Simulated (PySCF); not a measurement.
A molecule has these computed properties:

| Quantity | Result |
|---|---|
| highest occupied level (ωB97X/def2-TZVP, PySCF; gas phase, geometry ωB97X-D3(BJ)/def2-SVP) | -10.02 eV |
| orbital gap (PBE/def2-TZVP, PySCF; gas phase, geometry ωB97X-D3(BJ)/def2-SVP) | 4.59 eV |
| dipole moment (PBE/def2-TZVP, PySCF; gas phase, geometry ωB97X-D3(BJ)/def2-SVP) | 1.37 D |
| orbital gap (ωB97X/def2-TZVP, PySCF; gas phase, geometry ωB97X-D3(BJ)/def2-SVP) | 11.18 eV |
| mean static polarisability (ωB97X/def2-TZVP, PySCF; gas phase, geometry ωB97X-D3(BJ)/def2-SVP) | 58.8 bohr³ |
| mean static polarisability (PBE/def2-TZVP, PySCF; gas phase, geometry ωB97X-D3(BJ)/def2-SVP) | 61.4 bohr³ |
| dipole moment (ωB97X/def2-TZVP, PySCF; gas phase, geometry ωB97X-D3(BJ)/def2-SVP) | 1.53 D |
| highest occupied level (PBE/def2-TZVP, PySCF; gas phase, geometry ωB97X-D3(BJ)/def2-SVP) | -6.57 eV |

### Question
To which candidate do these values belong?
(A) Br2ClFSi (SMILES F[Si](Cl)(Br)Br)
(B) CH3BrFIn (SMILES [CH3][In]([F])[Br])
(C) C3H3BFNO (SMILES FB1N=CC=CO1)
(D) C3H2BrF (SMILES FC=C=CBr)

### Answer
D, C3H2BrF (SMILES FC=C=CBr). The others differ: CH3BrFIn (SMILES [CH3][In]([F])[Br]) has dipole moment 3.83 D (PBE/def2-TZVP, PySCF; gas phase, geometry PBE0-D3(BJ)/def2-SVP) and mean static polarisability 70.1 bohr³ (PBE/def2-TZVP, PySCF; gas phase, geometry PBE0-D3(BJ)/def2-SVP); Br2ClFSi (SMILES F[Si](Cl)(Br)Br) has dipole moment 0.71 D (PBE/def2-TZVP, PySCF; gas phase, geometry B3LYP-D3(BJ)/def2-SVP) and mean static polarisability 74.2 bohr³ (PBE/def2-TZVP, PySCF; gas phase, geometry B3LYP-D3(BJ)/def2-SVP); C3H3BFNO (SMILES FB1N=CC=CO1) has dipole moment 3.94 D (PBE/def2-TZVP, PySCF; gas phase, geometry B3LYP-D3(BJ)/def2-SVP) and orbital gap 3.11 eV (PBE/def2-TZVP, PySCF; gas phase, geometry B3LYP-D3(BJ)/def2-SVP).
